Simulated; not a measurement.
ZrO$_{2}$ in space group P4_2/nmc (No. 137; Zr on 2a, O on 4d) under volume change, the unnamed program at the r²SCAN level (PAW), shape and atoms relaxed at each volume.

```tsv
V (Å³/atom)	E − E(relaxed) (meV/atom)	P (GPa)	gap on the k-mesh (eV)
10.284	63.8	22.21	4.57
10.623	26.4	13.37	4.61
10.962	6.2	6.03	4.64
11.301	0.0	-0.01	4.60
11.640	5.4	-4.91	4.57
11.979	20.1	-8.80	4.55
12.318	42.1	-11.88	4.54
```

**Question.** What does a third-order Birch–Murnaghan fit give for V₀, B₀ and B′?

**Answer.** V₀ = 11.30 Å³/atom, B₀ = 179 GPa, B′ = 5.9.

This is a known high-temperature phase of the composition, computed here at zero temperature. The cell was relaxed with r²SCAN under the symmetry of its start; whether a distortion lowers the energy is not shown. The run is not spin-polarised. Spin–orbit coupling is left out wherever it is not named.

Potentials: the later of the program's two PAW sets.
